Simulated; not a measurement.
Ge2W from LDA upwards

The starting cell is an entry of the Crystallography Open Database (1978):

```
Ge W
1.0
    -1.66000    1.66000    4.09600
     1.66000   -1.66000    4.09600
     1.66000    1.66000   -4.09600
Ge W
2 1
Direct
  0.33330 0.33330 0.00000
  0.66670 0.66670 0.00000
  0.00000 0.00000 0.00000
```

Atoms and cell were relaxed at zero pressure with plane-wave PAW DFT (one set of PAW datasets, made under PBE, for all functionals; 420 eV, r2SCAN 500 eV; 10×10×10 Γ-centred mesh, fermi-dirac occupations of width 0.100 eV; no spin polarisation, no spin-orbit coupling, no dispersion correction), keeping the symmetry (I4/mmm, No. 139).

Q: How do the functionals compare with each other and with the entry?

A: The relaxed conventional cells:

```csv
functional,a (Å),c (Å),volume (Å³/atom),formation energy (eV/atom)
LDA,3.282,8.145,14.62,-0.032
PBEsol,3.304,8.202,14.92,-0.032
PBE,3.342,8.299,15.45,0.074
r2SCAN,3.322,8.191,15.06,0.130
the entry,3.320,8.192,15.05,–
```

LDA gives the smallest volume and PBE the largest, 5.7 % more, the usual order, since LDA overbinds and PBE's gradient terms loosen the lattice. Against the entry's volume: LDA -2.8 %, PBEsol -0.9 %, PBE +2.7 %, r2SCAN +0.1 %. No verdict is drawn from this: the entry is old or was flagged in a check, so the entry may be off as well as the functionals. The formation energies span 0.16 eV an atom.

Caveats: each relaxation keeps the start's symmetry, so a distorted cell may lie lower; computed cells are at 0 K with fixed nuclei, while the entry holds thermal expansion, often some tenths of a per cent in volume and more in soft crystals; no spin-orbit coupling, which moves formation energies of heavy elements; formation energies are at zero smearing against the elements' usual phases under the same functional, gases as free molecules, uncorrected.

Time and hardware: 5 timed runs behind this (inputs of 3 atoms) needed 14 to 35 s of wall time each (median 14 s), on 2 threads of Arm Neoverse V2 or Intel Xeon Platinum 8488C (Sapphire Rapids). Launch command: `dft run input.yaml --threads 2 --pin off --max-ram 5632MiB --backend cpu --events-out ev --progress --plain --runs-dir out`. The hosts were shared, and the program was a development build.
